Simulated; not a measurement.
Given:

CdNi$_{3}$N:
```xyz
5
Lattice="3.7972 0.0000 0.0000 0.0000 3.7972 0.0000 0.0000 0.0000 3.7972" Properties=species:S:1:pos:R:3 pbc="T T T"
Cd     0.0000     0.0000     0.0000
Ni     0.0000     1.8986     1.8986
Ni     1.8986     0.0000     1.8986
Ni     1.8986     1.8986     0.0000
N      1.8986     1.8986     1.8986
```

This is the PBEsol-relaxed structure.

**Question.** All from PBEsol (plane waves, PAW), unless another level is named. Give the electronic character.

**Answer.** metallic (no gap).

**Question.** Next, the formation energy from the elements (no fitted shifts)?

**Answer.** -0.15 eV/atom.

**Question.** Give the density of states at the Fermi level.

**Answer.** 0.51 states/eV per atom (mean over ±0.08 eV).

**Question.** And the gap with spin–orbit coupling?

**Answer.** none (metallic).

Space group Pm-3m (anti-perovskite). The workflow started from an entry of the Crystallography Open Database (COD). Its standing as an ambient phase is unchecked. The cell was relaxed with PBEsol under the symmetry of its start; its stability against distortions is not shown here. The workflow began spin-polarised and lost its moments. The references are the lowest solids computed at this level, not always the standard phases (solids in place of the gases). Spin–orbit coupling is left out wherever it is not named.

Potentials: the later of the program's two PAW sets.
